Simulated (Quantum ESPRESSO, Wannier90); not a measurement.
Te2W monolayer: Wannier90 run

```
CELL_PARAMETERS angstrom
      3.56155     0.00000     0.00000
     -1.78078     3.08439     0.00000
      0.00000     0.00000    17.58768
ATOMIC_POSITIONS crystal
  Te 0.33333 0.66667 0.89801
  Te 0.33333 0.66667 0.10199
  W  0.66667 0.33333 0.00000
```

Cell from Materials Project (mp-1019322), symmetrised, no further relaxation. Computed values, not measurements, from PBEsol: Quantum ESPRESSO (norm-conserving PseudoDojo potentials, cutoff 64 Ry, spinors with spin-orbit coupling) on a Γ-centred 6×6×1 mesh, then Wannier90. Density: 12×12×1 mesh, Gaussian smearing 0.01 Ry. The layer is cut from the bulk entry, unrelaxed, and repeats every 17.6 Å along c.

The model has 34 functions (hydrogen-like Te: s;p; W: s;p;d), is frozen up to 5.7 eV relative to the valence-band maximum and follows pw.x to 24 meV rms, 115 meV at worst, for states up to 1.7 eV relative to the valence-band maximum; higher states were not compared on the path.

Question: How large is the Berry curvature Ω_z (Ω = ∇×A, A = i⟨u|∇u⟩), summed over the model's filled bands (both spins), along the path Γ–M–K–Γ?

Answer: It peaks at -54 Å² at K, and has the opposite sign at −k.

| k1 | k2 | Ω_z (Å²) |
|---|---|---|
| 0.000 | 0.000 | 0.01 |
| 0.038 | 0.000 | 0.19 |
| 0.096 | 0.000 | 0.92 |
| 0.135 | 0.000 | 1.01 |
| 0.192 | 0.000 | -0.98 |
| 0.231 | 0.000 | -1.45 |
| 0.288 | 0.000 | 0.17 |
| 0.327 | 0.000 | 0.27 |
| 0.385 | 0.000 | -1.16 |
| 0.423 | 0.000 | -1.54 |
| 0.462 | 0.000 | -1.15 |
| 0.489 | 0.022 | -0.02 |
| 0.467 | 0.067 | -0.26 |
| 0.433 | 0.133 | -2.15 |
| 0.411 | 0.178 | -4.53 |
| 0.378 | 0.244 | -13.08 |
| 0.356 | 0.289 | -30.79 |
| 0.322 | 0.322 | -45.66 |
| 0.300 | 0.300 | -16.75 |
| 0.267 | 0.267 | -3.43 |
| 0.244 | 0.244 | -3.32 |
| 0.222 | 0.222 | -5.83 |
| 0.189 | 0.189 | -4.69 |
| 0.167 | 0.167 | 1.46 |
| 0.133 | 0.133 | 2.81 |
| 0.111 | 0.111 | 0.01 |
| 0.078 | 0.078 | 1.09 |
| 0.056 | 0.056 | 1.37 |
| 0.022 | 0.022 | 0.27 |
| 0.000 | 0.000 | 0.01 |
